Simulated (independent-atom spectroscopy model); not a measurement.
AlAsO₄: X-ray fluorescence

Material: AlAsO₄, density 3.456 g/cm³ (from a cell in the Crystallography Open Database). Calculated with the Sherman equation for a thick sample under monochromatic light: primary fluorescence only, ideal detector. Only a fixed set of main lines is modelled (Kα, Kβ; from Sc Lℓ, Lη, Lα, Lβ1-4,6,15, Lγ1-3; from Gd Mα and Mβ, which are rough), and Siegbahn partners within 80 eV are merged at their weighted mean. Lines under 1 keV or 0.3 % are left out.

Conditions: 30 keV photons, incidence 60°, take-off 40° from the surface.

```tsv
energy (keV)	assignment	relative intensity	depth (μm)
10.532	As Kα1,2	100.0	69
11.724	As Kβ1,3	18.5	87
11.864	As Kβ2	0.70	89
```

The depth is the 1/e sampling depth of each line in this geometry.

No peak is listed for Al, O: its lines are not excited, lie outside the range or fall under the cut.
